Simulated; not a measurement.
A metal film that reacts with Si consumes substrate; on a shallow junction the depth consumed per thickness of contact matters as much as the driving force.

NiSi serves as the reference. 5 nm of metal is deposited and fully reacted. All products have no gap at this level.

Where the numbers come from: volume per atom: r²SCAN, relaxed cell; metal volume, Si volume: r²SCAN, the element in its room-temperature structure; ΔH_f: r²SCAN, 0 K, against the elements in the same set-up, no fitted corrections.

Runs started from generated or typed cells of the structure named: NiSi. Whether these are the forms stable at ambient conditions was not checked: Fe3Si (Fm-3m, cF16); La5Si3 (I4/mcm, tI32). No claim is made that these are known or stable phases: Ti5Si4 (P4₁2₁2, tP36). Magnetic states: Fe3Si (Fm-3m, cF16) ferromagnetic, as set for this run; La5Si3 (I4/mcm, tI32) ferromagnetic, the lowest of the collinear orders tried. Functionals of the SCAN family are commonly reported to give itinerant 3d magnets too large moments and volumes. Run without spin polarisation: NiSi. Spin–orbit coupling is left out unless named. No other phase of the formula is at hand at the same level beside Ti5Si4 (P4₁2₁2, tP36), La5Si3 (I4/mcm, tI32). ΔH_f counts from the lowest computed solid of each element: Fe (Im-3m, ferromagnetic), La (P6_3/mmc), Ni (Fm-3m, ferromagnetic), Si (Fd-3m), Ti (P6/mmm, the omega phase, which comes out below the usual hcp form here).

Model: Si consumed = metal thickness × y × V(Si)/V(metal); product = metal thickness × (1 + y) × V/V(metal); ratio = consumed/product; volume change = product/(metal + consumed) − 1.

```tsv
crystal	Si atoms per metal atom	V (Å³/atom)	V of the metal (Å³/atom)	V of Si (Å³/atom)	ΔH_f (eV/atom)	Si consumed (nm)	product thickness (nm)	consumed per nm of product	volume change (%)
NiSi (Pnma), reference	1.000	11.90	10.52	20.17	−0.477	9.59	11.31	0.85	−22
Ti5Si4 (P4₁2₁2, tP36)	0.800	15.09	17.31	20.17	−0.819	4.66	7.85	0.59	−19
Fe3Si (Fm-3m, cF16)	0.333	11.09	11.78	20.17	−0.201	2.85	6.27	0.45	−20
La5Si3 (I4/mcm, tI32)	0.600	28.33	37.24	20.17	−0.678	1.62	6.09	0.18	−8
```

### Question
Check the column «consumed per nm of product» against the rules: one row is wrong. Find and correct it.

### Answer
The row of La5Si3 (I4/mcm, tI32) shows 0.18. From its own inputs, Si consumed per nm of product: 1.62/6.09 = 0.27. The other rows agree with the rules.

With the correction: In order of Si consumed per nm of product, lowest first: La5Si3 (I4/mcm, tI32) (0.27 ± 0.0085), Fe3Si (Fm-3m, cF16) (0.45 ± 0.014), Ti5Si4 (P4₁2₁2, tP36) (0.59 ± 0.019), NiSi (0.85 ± 0.027). The ± follows from allowances picked for this note (volume per atom 1 %, 3 % for the model), carried to first order and added in quadrature; ≈ joins neighbours closer than their two ± added in quadrature. 3 of the 3 others clearly beat the reference on this figure.

Which phase forms first is kinetic; barrier heights, resistivities and agglomeration are not treated. Phases over 50 meV/atom above the lowest one at hand were not drawn (by r²SCAN where it compared them, else by the largest value; a layered or molecular lowest phase counts only with a dispersion term); other phases could lie lower still. Rows are perfect crystals in the structures named, stable or not; films, defects and interfaces will differ. The rows are a sample and no shortlist: familiar crystals first, some related and some not, whatever their agreement with measurement; tables with many equal figures were not kept. Limits of the draw: ΔH_f under −0.03 eV/atom; for ΔH_f, runs without a dispersion term and no Mn. As a rule kept out of such tables: 4f compounds, cells found unstable in the tests at hand, cells close to a higher symmetry, and runs set to a pressure or over 12 % in volume from the crystal's fullest run.
